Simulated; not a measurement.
CaF₂:
Space group P4₂/mnm (No. 136); a = 5.155 Å, b = 5.155 Å, c = 3.541 Å, α = 90.00°, β = 90.00°, γ = 90.00°

```json
[
 {"atom": "Ca", "site": "2a", "symmetry": "m.mm", "x": "0.0000", "y": "0.0000", "z": "0.0000"},
 {"atom": "F", "site": "4f", "symmetry": "m.2m", "x": "0.3075", "y": "0.3075", "z": "0.0000"}
]
```

Relaxed with PBEsol. DFT-PBEsol with PAW potentials gives a gap of 6.83 eV.

Problem. What gap does HSE06 give on the same cell (PAW)?

Solution. 9.03 eV, 2.20 eV more. The hybrid was solved on a coarser mesh and at special points; the gap given is the minimum over both.

```tsv
k	v1 PBEsol	c1 PBEsol	v1 HSE06	c1 HSE06
Γ	0.00	6.83	0.00	9.03
Z	-0.39	9.16	___	___
M	-0.31	8.76	___	___
A	-0.22	9.26	___	___
R	-0.37	8.89	-0.38	11.47
X	-0.24	8.61	___	___
```

Problem. Top valence (v1) and lowest conduction level (c1) in eV from each method's valence maximum (which need not be a listed point): supply the withheld HSE06 values.

Solution. 
- X, v1 HSE06: -0.25
- X, c1 HSE06: 10.92
- A, v1 HSE06: -0.21
- A, c1 HSE06: 11.88
- Z, v1 HSE06: -0.39
- Z, c1 HSE06: 11.61
- M, v1 HSE06: -0.30
- M, c1 HSE06: 11.31

Cost on shared cores: the PBEsol run (SCF on a 6×6×8 mesh, then bands and DOS) around 30 core-seconds (rough), the HSE06 run (SCF on 3×3×5, then a few points) very roughly 70 core-seconds; the tasks are unlike.

Space group P4_2/mnm (rutile). The cell is a constructed one: a structure type filled with these elements; neither database checked (COD, Materials Project) lists it. It is not the phase usual at ambient conditions (space group No. 225). The cell was relaxed with PBEsol under the symmetry of its start; whether a distortion lowers the energy is not shown.

Potentials: the earlier of the program's two PAW sets. The files were generated under PBE; for other functionals the program regenerates the frozen cores, and for LDA and PBEsol the local potential too.
